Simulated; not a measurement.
## Phonons of ThPb3 (AuCu3-type structure)

Level of theory: DFT, PBEsol, scalar-relativistic, no spin polarisation; plane waves to 420 eV with PAW datasets, Gaussian smearing of 0.15 eV; PAW files: the program's generated set soft_2.

```
Th Pb
1.0
     4.83511    0.00000    0.00000
     0.00000    4.83511    0.00000
     0.00000    0.00000    4.83511
Th Pb
1 3
Cartesian
  0.0000 0.0000 0.0000
  0.0000 2.4176 2.4176
  2.4176 2.4176 0.0000
  2.4176 0.0000 2.4176
```

The start was a prototype's sites filled with these elements; the Crystallography Open Database holds the compound in this structure.

Force constants come from finite displacements in a 2×2×2 supercell (the unit cell's 8×8×8 k-mesh, folded to it); the long-range dipole term is not included. Points in reciprocal vectors of this cell: Γ = (0.000, 0.000, 0.000), X = (0.000, 0.500, 0.000), M = (0.500, 0.500, 0.000), R = (0.500, 0.500, 0.500).

Problem. Is the structure dynamically stable along this path, and where does the spectrum end?

Solution. Yes: no branch is imaginary beyond numerical noise. The highest frequency is 111 cm⁻¹, at R. Points that don't fit the supercell are interpolated.

Frequencies at the named points (cm⁻¹, imaginary ones negative):
| point | ω (cm⁻¹) |
| --- | --- |
| Γ | 0 0 0 71 71 71 78 78 78 109 109 109 |
| X | 44 44 51 51 53 72 73 84 87 87 94 94 |
| M | 36 36 41 52 57 72 75 75 85 92 100 100 |
| R | 40 40 40 47 47 59 59 59 88 111 111 111 |

Problem. What does the harmonic approximation give for the vibrational free energy, entropy and heat capacity?

Solution. Zero-point energy 12.8 meV/atom.
```json
{"T (K)": "100", "F_vib (meV/atom)": "-1.2", "S (J/K per mole of atoms)": "28.3", "C_V (J/K per mole of atoms)": "22.8"}
{"T (K)": "200", "F_vib (meV/atom)": "-39.9", "S (J/K per mole of atoms)": "44.8", "C_V (J/K per mole of atoms)": "24.4"}
{"T (K)": "300", "F_vib (meV/atom)": "-91.8", "S (J/K per mole of atoms)": "54.7", "C_V (J/K per mole of atoms)": "24.7"}
{"T (K)": "400", "F_vib (meV/atom)": "-152.4", "S (J/K per mole of atoms)": "61.8", "C_V (J/K per mole of atoms)": "24.8"}
{"T (K)": "500", "F_vib (meV/atom)": "-219.5", "S (J/K per mole of atoms)": "67.4", "C_V (J/K per mole of atoms)": "24.9"}
{"T (K)": "600", "F_vib (meV/atom)": "-291.8", "S (J/K per mole of atoms)": "71.9", "C_V (J/K per mole of atoms)": "24.9"}
{"T (K)": "700", "F_vib (meV/atom)": "-368.3", "S (J/K per mole of atoms)": "75.8", "C_V (J/K per mole of atoms)": "24.9"}
{"T (K)": "800", "F_vib (meV/atom)": "-448.6", "S (J/K per mole of atoms)": "79.1", "C_V (J/K per mole of atoms)": "24.9"}
{"T (K)": "900", "F_vib (meV/atom)": "-532.1", "S (J/K per mole of atoms)": "82.0", "C_V (J/K per mole of atoms)": "24.9"}
{"T (K)": "1000", "F_vib (meV/atom)": "-618.5", "S (J/K per mole of atoms)": "84.6", "C_V (J/K per mole of atoms)": "24.9"}
```

The highest mode, 111 cm⁻¹, is worth 160 K. At 300 K the heat capacity has reached 99 % of the classical limit 3R = 24.9 J/K per mole of atoms, since all modes lie under k_BT.

The crystal is a metal or nearly so; low and unstable modes depend on mesh and smearing.

It ran for 5.5 min on 4 threads of Arm Neoverse V2, on a shared host, peak memory 6.7 GiB.

Scalar-relativistic only: spin–orbit splittings of the heavy atoms' levels are missing.
